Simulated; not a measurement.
Here is the system:

BP:
```yaml
crystal:
  lattice:
    - [6.21035, 0.00000, 0.00000]
    - [0.00000, 3.19268, 0.00000]
    - [0.00000, 0.00000, 5.32537]
  atoms:
    - { symbol: B, position: [0.16200, 0.25000, 0.39839] }
    - { symbol: B, position: [0.33800, 0.75000, 0.89839] }
    - { symbol: B, position: [0.83800, 0.75000, 0.60161] }
    - { symbol: B, position: [0.66200, 0.25000, 0.10161] }
    - { symbol: P, position: [0.83857, 0.25000, 0.39307] }
    - { symbol: P, position: [0.66143, 0.75000, 0.89307] }
    - { symbol: P, position: [0.16143, 0.75000, 0.60693] }
    - { symbol: P, position: [0.33857, 0.25000, 0.10693] }
```

This is the LDA-relaxed structure. Cartesian axes are those of the cell as given.

**Question.** All from LDA in a plane-wave PAW code, unless another level is named. Predict the static dielectric constant ε0 (ions relaxed, cell fixed).

**Answer.** 9.13 (xx), 8.97 (yy), 8.14 (zz).

**Question.** Next, the electronic dielectric constant ε∞ (DFPT)?

**Answer.** 8.89 (xx), 8.83 (yy), 7.98 (zz).

**Question.** And the Born charges (a third of the trace)?

**Answer.** B -0.49, P +0.49 e.

Space group Pnma. The start of the workflow was typed in or built on a structure type; neither database checked (COD, Materials Project) lists it. It is not the phase usual at ambient conditions (space group No. 216). Symmetry was held in the LDA relaxation; phonons on a q-mesh show no instability. The volume moved by 22 % from the start of the relaxation. The relaxed crystal is a three-dimensional network of four-coordinated B and P.

Potentials: the later of the program's two PAW sets.
